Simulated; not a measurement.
## Stress against strain in BaTiO3

```yaml
crystal:
  lattice:
    - [4.00730, 0.00000, 0.00000]
    - [0.00000, 4.00730, 0.00000]
    - [0.00000, 0.00000, 4.00730]
  atoms:
    - { symbol: Ba, position: [0.50000, 0.50000, 0.50000] }
    - { symbol: Ti, position: [0.00000, 0.00000, 0.00000] }
    - { symbol: O, position: [0.50000, 0.00000, 0.00000] }
    - { symbol: O, position: [0.00000, 0.50000, 0.00000] }
    - { symbol: O, position: [0.00000, 0.00000, 0.50000] }
```

Atom numbers follow the list: Ba1, Ti2, O3, O4, O5.

The geometry is COD entry 1507757, unchecked; take it as a test cell.

Spin–orbit coupling is left out, though it moves levels of the heavy atoms by tenths of an eV or more.

Method: DFT, LDA, all-electron LAPW, scalar-relativistic.

Settings: a Γ-centred 8×8×8 k mesh, Fermi–Dirac smearing of 0.05 eV, basis error target 1 meV/atom, no spin polarisation.

The strain is applied along the Cartesian axes of the cell as listed (the other components stay zero). Fractional coordinates are held (clamped ions).

σ is the change of stress from the unstrained cell, whose pressure is -9.41 GPa (positive in compression); in σ tension is positive, so slopes are stress–strain coefficients at that pressure.

Only quantities that a quadratic follows smoothly over the whole series are listed; rougher ones are left out.

```tsv
εzz	σzz (GPa)	σxx (GPa)
-0.0300	-9.58	-3.03
-0.0100	-2.85	-0.95
0.0000	0.00	0.00
0.0100	2.55	0.90
0.0200	4.83	1.75
0.0300	6.86	2.55
```

Problem. Fit the series and read off the stiffness at zero strain.

Solution. Least-squares fits y = p0 + p1 x + p2 x² to the rows give σzz (GPa): p1 = 273, p2 = -1500; σxx (GPa): p1 = 92.9, p2 = -270. So C11 = 273 GPa and C12 = 93 GPa, which gives B = (C11 + 2 C12)/3 = 153 GPa.

Problem. One run, at εzz = -0.0200, is withheld. Predict its row.

Solution. The fits give -6.08, -1.96; the run gave -6.04, -1.96.

Time and hardware: 7 timed runs behind this (inputs of 5 atoms) took 70 to 80 s of wall time each (median 76 s), on 2 threads of Arm Neoverse V2. Launch command: `dft run input.yaml --threads 2 --pin off --max-ram 8192MiB --backend cpu --events-out ev --progress --plain --runs-dir out`. The hosts were shared, so the times are rough. The program was a development build.
